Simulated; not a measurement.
A run. Input:

Input:
```yaml
crystal:
  lattice:
    - [-2.615, 2.615, 2.615]
    - [2.615, -2.615, 2.615]
    - [2.615, 2.615, -2.615]
  atoms:
    - { symbol: K, position: [0.0, 0.0, 0.0] }
kpoints:
  mp_grid: { grid: [11, 11, 11] }
basis: { xc_grid: 2 }
hamiltonian:
  xc: pbesol
  pseudopotentials: { kind: paw }
scf:
  occupations: { method: gaussian, width: 0.1 }
relax:
  f_tol: 0.002
  max_steps: 60
  cell: { stress_tol: 0.004 }
output: { eigenvalues: true }
```

Output (shortened):

```
Pseudopotential: K, paw, valence charge 9
Functional definition: PBEsol
Crystal: 1 atoms, lattice volume = 71.528 Å³
Basis set: ecut = 420 eV, 1433 PW (Γ), exchange–correlation on 64×64×64 points (8 copies of the dense FFT grid, shifted against one another)
Bands: 9, of which v1, the nominal top of the filled ones, is band 5 counted from 1 (4 counted from 0)
Symmetry: 48 space group operations
Space group: Im-3m (ITA 229), of the structure as read, at distance tolerance 4.2e-5 Å
k-points: 56 of 1331
SCF iter   1: F=—  HF=-1516.031726 eV  |F-HF|=—  |Δ(HF+E_count)|=         —  Δρ=1.24e-3  dr2=6.03e-4  ethr=1.77e-3  ⟨swp⟩=5.1  Hψ=3657  notcnv=0
preconditioner: auto → Kerker (q_TF=auto, 1.931 Å⁻¹)
SCF iter   2: F=—  HF=-1516.031338 eV  |F-HF|=—  |Δ(HF+E_count)|=   3.88e-4  Δρ=5.22e-4  dr2=7.57e-5  ethr=6.70e-6  ⟨swp⟩=2.1  Hψ=1164  notcnv=0
SCF iter   3: F=—  HF=-1516.031342 eV  |F-HF|=—  |Δ(HF+E_count)|=   3.66e-6  Δρ=1.54e-4  dr2=1.08e-5  ethr=8.41e-7  ⟨swp⟩=1.7  Hψ=605  notcnv=0
SCF iter   4: F=—  HF=-1516.031343 eV  |F-HF|=—  |Δ(HF+E_count)|=   1.08e-6  Δρ=3.02e-5  dr2=5.76e-7  ethr=1.20e-7  ⟨swp⟩=2.5  Hψ=684  notcnv=0
iter 5 did not close the SCF: its close was put off for the readings that it lacked (scf_convergence_deferred on its scf_iter line)
SCF iter   5: F=-1516.031343 eV  HF=-1516.031343 eV  |F-HF|=8.65e-9  |Δ(HF+E_count)|=   4.91e-7  Δρ=3.15e-6  dr2=4.96e-9  ethr=6.40e-9  ⟨swp⟩=1.6  Hψ=528  notcnv=0
SCF iter   6: F=-1516.031343 eV  HF=-1516.031343 eV  |F-HF|=3.20e-10  |Δ(HF+E_count)|=   9.41e-9  Δρ=6.43e-7  dr2=3.42e-10  ethr=5.51e-11  ⟨swp⟩=2.0  Hψ=1838  notcnv=0
SCF 1 converged in 6 iterations: F = -1516.031343 eV  dr2 = 3.42e-10
relax step   1: F+E_penalty+E_count = -1516.03134322 eV  Δ(F+E_penalty+E_count) = +0.000e0 eV  max|allowed force component| = 0.000e0 eV/Å  Δτ_max = 0.0000 Å  P = -0.036 GPa  Ω = 71.528 Å³  (6 SCF iters, dr2 threshold 1.00e-7 eV, accepted)
Crystal: 1 atoms, lattice volume = 71.451 Å³
iter 1 solved again at ethr=4.05e-10 eV; its pass at ethr=3.10e-3 eV (dr2=3.65e-8 eV) is discarded
SCF iter   1: F=—  HF=-1516.031359 eV  |F-HF|=—  |Δ(HF+E_count)|=         —  Δρ=4.24e-6  dr2=2.92e-8  ethr=4.05e-10  ⟨swp⟩=2.2  Hψ=4148  notcnv=0
preconditioner: auto → Kerker (q_TF=auto, 1.932 Å⁻¹)
SCF iter   2: F=—  HF=-1516.031360 eV  |F-HF|=—  |Δ(HF+E_count)|=   4.17e-7  Δρ=2.73e-6  dr2=1.35e-8  ethr=3.24e-10  ⟨swp⟩=1.0  Hψ=504  notcnv=0
SCF iter   3: F=-1516.031360 eV  HF=-1516.031360 eV  |F-HF|=8.12e-11  |Δ(HF+E_count)|=   6.38e-9  Δρ=7.76e-7  dr2=9.87e-10  ethr=3.63e-11  ⟨swp⟩=2.9  Hψ=1739  notcnv=0
SCF 2 converged in 3 iterations: F = -1516.031360 eV  dr2 = 9.87e-10
relax step   2: F+E_penalty+E_count = -1516.03135975 eV  Δ(F+E_penalty+E_count) = -1.652e-5 eV  max|allowed force component| = 0.000e0 eV/Å  Δτ_max = 0.0000 Å  P = -0.032 GPa  Ω = 71.451 Å³  energy of the carried Pulay correction = +8.031e-8 eV  (3 SCF iters, …
Crystal: 1 atoms, lattice volume = 70.816 Å³
Basis set: ecut = 420 eV, 1409 PW (Γ), exchange–correlation on 64×64×64 points (8 copies of the dense FFT grid, shifted against one another)
iter 1 solved again at ethr=2.93e-8 eV; its pass at ethr=3.10e-3 eV (dr2=2.64e-6 eV) is discarded
SCF iter   1: F=—  HF=-1516.031425 eV  |F-HF|=—  |Δ(HF+E_count)|=         —  Δρ=3.67e-5  dr2=1.95e-6  ethr=2.93e-8  ⟨swp⟩=2.2  Hψ=4209  notcnv=0
preconditioner: auto → none
SCF iter   2: F=—  HF=-1516.031424 eV  |F-HF|=—  |Δ(HF+E_count)|=   9.26e-7  Δρ=1.71e-5  dr2=2.32e-7  ethr=2.17e-8  ⟨swp⟩=2.7  Hψ=773  notcnv=0
SCF iter   3: F=—  HF=-1516.031424 eV  |F-HF|=—  |Δ(HF+E_count)|=   1.47e-7  Δρ=4.28e-6  dr2=1.23e-8  ethr=2.58e-9  ⟨swp⟩=1.0  Hψ=504  notcnv=0
SCF iter   4: F=-1516.031424 eV  HF=-1516.031424 eV  |F-HF|=6.82e-13  |Δ(HF+E_count)|=   7.46e-9  Δρ=4.06e-7  dr2=4.51e-11  ethr=2.89e-11  ⟨swp⟩=4.0  Hψ=1435  notcnv=0
SCF 3 converged in 4 iterations: F = -1516.031424 eV  dr2 = 4.51e-11
relax step   3: F+E_penalty+E_count = -1516.03142386 eV  Δ(F+E_penalty+E_count) = -6.412e-5 eV  max|allowed force component| = 0.000e0 eV/Å  Δτ_max = 0.0000 Å  P = +0.000 GPa  Ω = 70.816 Å³  energy of the carried Pulay correction = +7.453e-7 eV  (4 SCF iters, …
Crystal: 1 atoms, lattice volume = 70.816 Å³
iter 1 solved again at ethr=2.19e-7 eV; its pass at ethr=3.10e-3 eV (dr2=1.97e-5 eV) is discarded
SCF iter   1: F=—  HF=-1516.031423 eV  |F-HF|=—  |Δ(HF+E_count)|=         —  Δρ=5.91e-7  dr2=4.68e-11  ethr=2.19e-7  ⟨swp⟩=3.2  Hψ=5204  notcnv=0
preconditioner: auto → none
SCF iter   2: F=—  HF=-1516.031423 eV  |F-HF|=—  |Δ(HF+E_count)|=   3.76e-7  Δρ=5.24e-7  dr2=3.57e-11  ethr=5.20e-13 (applied; sched 1.00e-12)  ⟨swp⟩=3.1  Hψ=942  notcnv=0
SCF iter   3: F=—  HF=-1516.031423 eV  |F-HF|=—  |Δ(HF+E_count)|=  2.00e-11  Δρ=1.16e-7  dr2=2.13e-12  ethr=3.97e-13 (applied; sched 1.00e-12)  ⟨swp⟩=2.0  Hψ=560  notcnv=0
SCF iter   4: F=—  HF=-1516.031423 eV  |F-HF|=—  |Δ(HF+E_count)|=  2.27e-13  Δρ=5.86e-8  dr2=5.03e-13  ethr=2.37e-14 (applied; sched 1.00e-12)  ⟨swp⟩=2.1  Hψ=674  notcnv=0
SCF iter   5: F=-1516.031423 eV  HF=-1516.031423 eV  |F-HF|=0.00e0  |Δ(HF+E_count)|=  4.55e-13  Δρ=2.39e-8  dr2=8.92e-14  ethr=1.00e-12  ⟨swp⟩=2.9  Hψ=1557  notcnv=0
SCF 4 converged in 5 iterations: F = -1516.031423 eV  dr2 = 8.92e-14
relax step   4: F+E_penalty+E_count = -1516.03142316 eV  Δ(F+E_penalty+E_count) = +7.044e-7 eV  max|allowed force component| = 0.000e0 eV/Å  Δτ_max = 0.0000 Å  P = +0.000 GPa  Ω = 70.816 Å³  stress off target by 4.21e-4 GPa  SCF on the basis re-selected at …
basis re-selected at this cell: Δ(F+E_penalty+E_count) = +7.044e-7 eV, ΔP =  0.000 GPa vs the last step
SCF converged after 5 iterations
Stability not checked: this state was not tested for a lower state beside it, because too few of the mixer's solves of this state at the end of the SCF gave a …
Free energy (F): -1516.031423 eV
Harris-Foulkes:  -1516.031423 eV  (|F-HF|=0.00e0)
Internal energy: -1516.028471 eV  (E = F + TS)
E sigma→0 (E₀):  -1516.029947 eV
Entropy (-TS):   -0.002952 eV (-2.952 meV/atom)
Fermi energy:    1.892849 eV
--- Per-component energies (eV) ---
  E_band       = -141.034758
  E_kinetic    = 251.962312
  E_local      = -746.212789  (includes V_loc(G=0)·N_el)
  E_nonlocal   = 13.829050
  E_hartree    = 265.252867
  E_xc         = -131.994800
  E_vxc        = -161.699188  (∫ρ·V_xc dr)
  E_paw        = -761.815607  (= ΣΔE_a)
  E_vpaw       = -29.419871  (= ΣTr[D̂ρ^β])
  E_aug_tail   = -0.000003  (compensation charges beyond the density's cutoff)
  E_ewald      = -407.157385
  E_core_change = 0.107885  (= ΣΔE_core)
  E_smearing   = -0.002952  (= −TS)
  E_closure    =  0.000000  (closes the sum)
  Σ components = -1516.031423   (vs F -1516.031423, Δ=0.00e0)
  [band-id]    e_kinetic+e_local+e_nonlocal+2·e_hartree+e_vxc+e_vpaw+e_augmentation_tail = -141.034757   (vs E_band -141.034758, Δ=1.77e-6)
--- Forces (eV/Å), atoms counted from 1 ---
  atom   1  K      0.00000000     0.00000000     0.00000000
  max |Σ_I F_I| component: 0.0 eV/Å
--- Stress (GPa, compression-positive) ---
        0.000421       0.000000       0.000000
        0.000000       0.000421       0.000000
        0.000000       0.000000       0.000421
  P = ⅓ Tr σ = 0.0004 GPa (0.004 kbar)
--- Band table (eV; the first three rows and the last of 56) ---
  k-point 0: bands = ["-30.1022", "-13.6119", "-13.6119", "-13.6119", "-0.3451", "6.1903", "6.1903", "6.1903", "7.1213"]
  k-point 1: bands = ["-30.1018", "-13.6183", "-13.6140", "-13.6119", "-0.2391", "6.0319", "6.0553", "6.2752", "6.9445"]
  k-point 2: bands = ["-30.1007", "-13.6352", "-13.6196", "-13.6119", "0.0729", "5.4343", "5.7513", "6.5268", "6.8788"]
  k-point 55: bands = ["-30.0934", "-13.6682", "-13.6671", "-13.6671", "3.4024", "3.5656", "5.4050", "5.4166", "5.4166"]
--- Relaxed structure (3 steps of the walk, 3 accepted, 1 SCFs on fresh bases) ---
  F+E_penalty+E_count = -1516.03142316 eV   max|allowed force component| = 0.000e0 eV/Å   (the final SCF, on the basis selected at the relaxed cell)
  cell:  # Å, volume = 70.8163 Å³
    - [-2.606300134107277, 2.606300134107277, 2.606300134107277]
    - [2.606300134107277, -2.606300134107277, 2.606300134107277]
    - [2.606300134107277, 2.606300134107277, -2.606300134107277]
  atoms:
    - { symbol: K, position: [0.0, 0.0, 0.0] }
```

Cost: roughly 8 core-seconds on shared cores.

The cell was relaxed with PBEsol under the symmetry of its start.

Potentials: the later of the program's two PAW sets.

The program is a plane-wave DFT code.
